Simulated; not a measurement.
Given:

FeB:
```
FeB
1.0
    1.41743    -3.69117     0.00000
    1.41743     3.69117     0.00000
    0.00000     0.00000     2.95228
Fe B
2 2
Direct
  0.85921   0.14079   0.75000
  0.14079   0.85921   0.25000
  0.57174   0.42826   0.75000
  0.42826   0.57174   0.25000
```
The run is spin-polarised.

This is the PBEsol-relaxed structure.

Q: All from the unnamed program at the PBEsol level (PAW), unless another level is named. Give the magnetic order.

A: ferromagnetic.

Space group Cmcm. The workflow started from a Materials Project entry (that database holds measured and hypothetical structures alike); the Crystallography Open Database copy checked does not list it. COD files the formula under space group No. 62, so this cell is another polymorph or a model. Whether it is the stable phase at ambient conditions was not checked. Symmetry was held in the PBEsol relaxation; whether a distortion lowers the energy is not shown. Magnetic state: ferromagnetic, chosen from 5 collinear starts compared on coarse meshes (ties went to the first, and starts can fall back to one state), not a proven ground state.

Potentials: the later of the program's two PAW sets.
